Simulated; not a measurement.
A starting guess for Bi₂HSe₃:

```
CELL_PARAMETERS angstrom
      2.06900     1.19454     9.84700
     -2.06900     1.19454     9.84700
      0.00000    -2.38908     9.84700
ATOMIC_POSITIONS crystal
  Se 0.00000 0.00000 0.00000
  Bi 0.60144 0.60144 0.60144
  Bi 0.39857 0.39857 0.39857
  Se 0.21543 0.21543 0.21543
  Se 0.78457 0.78457 0.78457
  H  0.16567 0.16567 0.16567
```

Problem. What pressure and largest force component does the unnamed program at the PBE+D3(BJ) level (PAW) find here?

Solution. 3.3 GPa and 1.24 eV/Å.

Problem. Cell and atoms are relaxed under the start's symmetry. What changes?

Solution. The volume grows by 1.9 % and the energy changes by -31 meV/atom; space group R3m. Structure at the end of this first relaxation, on a coarse k-mesh:
```
CELL_PARAMETERS angstrom
      2.03642     1.17573    10.35791
     -2.03642     1.17573    10.35791
      0.00000    -2.35146    10.35791
ATOMIC_POSITIONS crystal
  Se 0.00089 0.00089 0.00089
  Bi 0.60492 0.60492 0.60492
  Bi 0.39870 0.39870 0.39870
  Se 0.21288 0.21288 0.21288
  Se 0.78513 0.78513 0.78513
  H  0.16314 0.16314 0.16314
```

The start of the workflow was typed in or built on a structure type; neither database checked (COD, Materials Project) lists it. Its standing as an ambient phase is unchecked. The cell was relaxed with PBE+D3(BJ) under the symmetry of its start; its stability against distortions is not shown here. Scalar-relativistic: spin–orbit coupling is off unless named, which matters more the heavier the elements.

Potentials: the later of the program's two PAW sets.
